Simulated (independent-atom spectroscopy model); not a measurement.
Model calculation of the refractive index n = 1 − δ + i β from Henke atomic scattering factors, independent atoms; the tables cover 30 eV to 30 keV.

The intended calculation: AlN, density 3.26 g/cm³, photon energy 929.7 eV.

**Question.** The run returned δ = 7.298e-01 and β = 8.063e-02. What was wrong with the input?

**Answer.** The density was typed in kg/m³, 1000 times too large, and δ and β scale with it. The sound input gives δ = 7.298e-04 and β = 8.063e-05. The typed input was:

```yaml
formula: AlN
density: 3260   # g/cm3
photon_energy: 929.7   # eV
```
